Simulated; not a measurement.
Each is relaxed and computed with LDA (plane waves, PAW). Which is the only metal?
A) AlGa3N4, Pm (Pearson symbol mP8)
B) Ti3AlC, anti-perovskite
C) AlN, zinc blende
D) TiO2, anatase

B, Ti3AlC, anti-perovskite. Ti3AlC: metal; TiO2: gap 2.08 eV (indirect); AlN: gap 3.25 eV (indirect); AlGa3N4: gap 2.62 eV (direct). Standing as an ambient phase not checked: Ti3AlC, anti-perovskite; AlGa3N4, Pm (Pearson symbol mP8). Perhaps ordered models of mixed-site phases: AlGa3N4, Pm (Pearson symbol mP8). All cells were relaxed under the symmetry of their starts (and spin orders); stability against distortions was not tested throughout. Rows with no word on spin ran without spin polarisation. Spin–orbit coupling is left out wherever it is not named.

Potentials: the later of the program's two PAW sets.
